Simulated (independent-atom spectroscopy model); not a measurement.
# Simulated characterisation of In

Density 7.31 g/cm³ (nominal value); formula mass 115 g/mol; mass fractions In 100.0 %.

**X-ray optical constants.** With n = 1 − δ + iβ, δ and β are computed by summing Henke factors over the formula unit; they are rough near edges. The attenuation length counts photoabsorption alone, and no critical angle is given where β exceeds 0.3 δ.

```
hν (eV)          δ          β  attenuation length (μm)  critical angle (°)
   71.4  4.240e-02  1.018e-01                   0.0136                   –
  91.84  6.970e-02  7.003e-02                   0.0153                   –
  524.9  1.076e-03  2.364e-03                   0.0795                   –
    917  1.154e-03  7.452e-04                    0.144                   –
 1253.6  7.121e-04  2.704e-04                    0.291                   –
   1740  3.823e-04  9.137e-05                    0.621                1.58
 6930.3  2.693e-05  3.506e-06                     4.06               0.420
 9251.7  1.517e-05  1.207e-06                     8.84               0.316
  13300  7.283e-06  3.111e-07                     23.8               0.219
  17200  4.317e-06  1.184e-07                     48.5               0.168
```

The total electron density is 1.88 per Å³.

**Photon attenuation.** Calculated by the mixture rule from the Elam, Ravel and Sieber tables (narrow beam).

| hν (keV) | μ/ρ (cm²/g) | half-value layer (mm) | photo (%) | coherent (%) | incoherent (%) |
| --- | --- | --- | --- | --- | --- |
| 10 | 132.1 | 0.00718 | 98.0 | 2.0 | 0.0 |
| 13 | 65.20 | 0.0145 | 96.8 | 3.1 | 0.1 |
| 15 | 44.45 | 0.0213 | 95.9 | 3.9 | 0.2 |
| 17.9 | 27.55 | 0.0344 | 94.6 | 5.1 | 0.3 |
| 20 | 20.44 | 0.0464 | 93.6 | 5.9 | 0.4 |
| 40 | 18.73 | 0.0506 | 97.0 | 2.4 | 0.6 |
| 59.54 | 6.439 | 0.147 | 94.5 | 3.7 | 1.8 |
| 100 | 1.609 | 0.589 | 87.0 | 6.0 | 7.0 |
| 112 | 1.201 | 0.790 | 84.1 | 6.6 | 9.3 |
| 150 | 0.5876 | 1.61 | 73.9 | 8.0 | 18.1 |

**Photoelectron survey.** Peak areas are calculated for a homogeneous solid (computed cross sections, dipole angular factors, TPP-2M paths, tabulated binding energies of the elements, no chemical shifts). The TPP-2M gap parameter is set to 0, which shortens the paths if the solid is an insulator. At this photon energy non-dipole terms are ignored and TPP-2M is extrapolated. Listed are full shells bound by more than 14 eV, with kinetic energy above 150 eV and area above 1 % of the strongest (a doublet is listed only if both partners pass the cuts on binding and kinetic energy, and then whole if its stronger partner passes 1 %); Auger lines and the 2s levels of N, O and F are left out, and shallow levels are bands in real solids.

Conditions: photon energy 5414.7 eV, 54.7° between source and analyser.

```tsv
binding energy (eV)	assignment	relative intensity
16.9	In 4d5/2	1.6
17.7	In 4d3/2	1.2
73.5	In 4p	9.6
122.9	In 4s	4.4
443.9	In 3d5/2	12.4
451.4	In 3d3/2	8.9
665.3	In 3p3/2	32.5
703.2	In 3p1/2	17.9
827.2	In 3s	19.1
3730.0	In 2p3/2	100.0
3938.0	In 2p1/2	50.3
4238.0	In 2s	29.8
```
